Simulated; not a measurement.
ZrTa (Pmma), relaxed and computed with several functionals (plane waves, PAW).

```tsv
functional	a (Å)	c (Å)	V (Å³/atom)	ΔH_f (eV/atom)	B₀ by P(V) fit (GPa)
PBE	4.693	4.960	20.71	0.15	119
r²SCAN	4.657	4.971	20.66	0.17	122
PBEsol	4.648	4.894	19.90	0.16	127
```

Typed or built starts, not in the databases checked: ZrTa, Pmma (Ta on 2e, Zr on 2f). All cells were relaxed under the symmetry of their starts (and spin orders); stability against distortions was not tested throughout. Named crystals with no word on spin ran without spin polarisation. Spin–orbit coupling is left out wherever it is not named.

Potentials: the earlier of the program's two PAW sets. The files were generated under PBE; for other functionals the program regenerates the frozen cores, and for LDA and PBEsol the local potential too.

The program is a plane-wave DFT code.

Formation energies count from the lowest solids of the elements computed at the same level, not from gases.
